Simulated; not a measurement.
La3Ga2Si6Bi5: frames of a relaxation, 3 La, 5 Bi on the 8 sites of La, cell and atoms relaxed

All numbers are calculated (PBE, no spin polarisation, no spin-orbit coupling; PAW set soft_2, 420 eV, k-mesh 4×4×2), not measured.

Positions in Å and forces in eV/Å; free energies count from the last frame, each frame in a plane-wave basis chosen at its own cell.

```
16
Lattice="3.834 -4.842 0.000 3.834 4.842 0.000 0.000 0.000 10.956" Properties=species:S:1:pos:R:3:forces:R:3 pbc="T T T" step=1 dE=1.517eV
Ga    0.022   -0.008    0.751    0.041    0.075    0.526
Ga    3.810    0.008    0.734    0.360   -0.102    0.829
Bi    0.024    0.033    3.990    0.242   -0.001   -0.506
La    3.839   -0.012    3.984    0.016    0.058   -0.146
Bi    3.822   -2.407    9.373   -0.004    0.013    0.004
Bi    3.846    2.452    9.406    0.079   -0.184   -0.101
La    1.939    2.427    1.552   -0.120    0.138    0.106
Bi    1.922   -2.418    1.555    0.034    0.170    0.487
La    1.898   -0.014    7.030   -0.109    0.022    0.763
Bi    5.762   -0.009    7.005   -0.185   -0.045    0.252
Si    3.818   -2.378    6.225    0.485   -0.042    0.285
Si    3.855    2.405    6.212    0.109   -0.245    0.323
Si    1.917    2.470    4.762   -0.208   -0.241   -0.493
Si    1.932   -2.403    4.752   -0.362    0.173   -0.466
Si    1.945    0.010   10.203   -0.288    0.228   -1.081
Si    5.761   -0.038   10.182   -0.089   -0.016   -0.782
```

```
16
Lattice="3.711 -5.232 -0.432 3.583 5.130 -0.322 -1.078 0.125 11.087" Properties=species:S:1:pos:R:3:forces:R:3 pbc="T T T" step=16 dE=0.000eV
Ga   -0.395   -0.036    0.479    0.011   -0.014    0.006
Ga    3.182   -0.256    0.648    0.017    0.005    0.006
Bi    0.203    0.090    3.462   -0.005   -0.001   -0.004
La    3.847    0.007    3.663    0.000   -0.006    0.010
Bi    1.951   -2.192    9.409   -0.004   -0.006   -0.015
Bi    2.208    2.408    9.296   -0.004    0.007   -0.004
La    1.597    2.542    1.246   -0.006    0.008    0.007
Bi    1.802   -2.754    1.893   -0.003    0.007    0.009
La    1.192    0.087    6.918    0.010   -0.002    0.009
Bi    4.941    0.022    6.913    0.003   -0.003   -0.004
Si    3.744   -2.368    5.848    0.004    0.004   -0.007
Si    3.584    2.377    5.884   -0.004    0.004   -0.006
Si    1.602    2.435    4.519   -0.002   -0.002    0.002
Si    1.707   -2.214    4.644    0.001   -0.004    0.001
Si    0.398    0.395    9.954   -0.015   -0.001    0.001
Si    3.672   -0.029    9.457   -0.003    0.006   -0.011
```

Timing: the PBE cell relaxation behind this (16 atoms in its input) took 6.2 min of wall time on 8 threads of Arm Neoverse V1, with a peak memory of 2.1 GiB. The command was `dft run input.yaml --threads 8 --pin off --max-ram 14336MiB --backend cpu --events-out ev --progress --plain --runs-dir out`. The host was shared with other jobs. The program was a development build.
